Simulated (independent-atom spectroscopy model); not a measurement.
# RbLuSe₂: ion backscattering

Material: RbLuSe₂, density 5.977 g/cm³ (from a cell in the Crystallography Open Database). Calculated for a thin film: kinematic factor at the mean atomic weight, Rutherford cross section in the laboratory frame with L'Ecuyer screening, area = atoms × cross section. Energy loss, isotope splitting and nuclear resonances are left out, resolution is ideal, and atoms about as light as the ion give no peak.

Conditions: 2 MeV ⁴He ions, scattering angle 150°.

| energy (keV) | assignment | relative intensity | kinematic factor | cross section (b/sr) |
| --- | --- | --- | --- | --- |
| 1655 | Se | 46.1 | 0.8275 | 1.70 |
| 1679 | Rb | 27.3 | 0.8395 | 2.02 |
| 1836 | Lu | 100.0 | 0.9182 | 7.39 |
